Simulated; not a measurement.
With PBEsol in a plane-wave PAW code, K₂PtCl₄ in the tetragonal phase (P4/mmm; K on 2e, Pt on 1a, Cl on 4j) relaxes to a = 6.957 Å, c = 4.130 Å. Pt has 4 nearest neighbours from 2.30 Å (square planar). Its formation energy from the elements is -1.33 eV/atom, with no fitted shifts.

The Kohn–Sham gap is 1.85 eV (smallest direct gap 1.88 eV). The valence maximum lies at X and the conduction minimum at M. HSE06 on the same cell gives 3.46 eV. Gap from PBEsol with spin–orbit coupling: 1.61 eV. The electron mass is 0.61, 0.61, 5.6 mₑ (principal values). The hole mass is 3.1, 4.5, 11 mₑ (principal values).

The bulk modulus is 14.0 GPa.

The workflow started from a Materials Project entry (that database holds measured and hypothetical structures alike); the Crystallography Open Database files this formula in space group No. 123, but the cells were not matched. Whether it is the stable phase at ambient conditions was not checked. Symmetry was held in the PBEsol relaxation; its stability against distortions is not shown here. The run is not spin-polarised. The references are the lowest solids computed at this level, not always the standard phases (solids in place of the gases). Spin–orbit coupling is left out wherever it is not named.

Potentials: the later of the program's two PAW sets.
